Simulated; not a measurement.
Cu$_{3}$Pt (Cu3Au type)

```
CELL_PARAMETERS angstrom
      3.72787     0.00000     0.00000
      0.00000     3.72787     0.00000
      0.00000     0.00000     3.72787
ATOMIC_POSITIONS crystal
  Cu 0.00000 0.50000 0.50000
  Cu 0.50000 0.00000 0.50000
  Cu 0.50000 0.50000 0.00000
  Pt 0.00000 0.00000 0.00000
```

The slice is a {100} plane (indices of the conventional cell) through the point (0.000, 0.000, 0.000) (fractional), spanned by u = [100] and v = [010] in vectors of this cell: u (3.73 Å) and v (3.73 Å, at 90° to u). It covers one period; positions are fractions (u, v).

Method: PBE (plane waves to 420 eV, PAW, scalar-relativistic). k mesh 13×13×13. Inside the PAW spheres the values are not all-electron values, and peaks at nuclei hang on which shells count as valence. Cu3Pt is run without spin polarisation. Cu3Pt was relaxed with its symmetry unable to fall. Spin-orbit coupling is left out, though Pt is heavy.

Q: What is the ELF at the density minimum of the shortest Cu–Pt line in this plane (2.64 Å)?

A: 0.2.

Q: What is the valence density on the shortest Cu–Pt line in this plane (2.64 Å), at its minimum between the atoms?

A: 0.33 e/Å³.

Q: Predict the map of the valence electron density on the slice.

A: 
```
|777766665544332211000000000000001122334455666677|
|666666555544221111000000000000001111224455556666|
|666655554433221111000000000000001111223344555566|
|555555443322221111000000000000001111222233445555|
|444444332222111111111111111111111111112222334444|
|333322222211111111111111111111111111111122222233|
|222211111111111111222233333322221111111111111122|
|111111111111111122334444554444332211111111111111|
|000000000011112233445566666655443322111100000000|
|000000000011112244557788888877554422111100000000|
|000000000011113344668899999988664433111100000000|
|000000000011113355668899999988665533111100000000|
|000000000011113344668899999988664433111100000000|
|000000000011112244557788888877554422111100000000|
|000000000011112233445566666655443322111100000000|
|111111111111111122334444554444332211111111111111|
|222211111111111111222233333322221111111111111122|
|333322222211111111111111111111111111111122222233|
|444444332222111111111111111111111111112222334444|
|555555443322221111000000000000001111222233445555|
|666655554433221111000000000000001111223344555566|
|666666555544221111000000000000001111224455556666|
|777766665544332211000000000000001122334455666677|
|777766665544332211000000000000001122334455666677|
```
Scale: ten equal steps from -0.83 (start of '0') to 1.84 (end of '9'), in the order '0123456789'. Values: log₁₀ of the valence density in e/Å³. The map has 24 points along u (two characters each, u = 0 at the left) and 24 along v (v = 0 in the bottom row). The scale is logarithmic, as a density can span decades between atoms and voids.
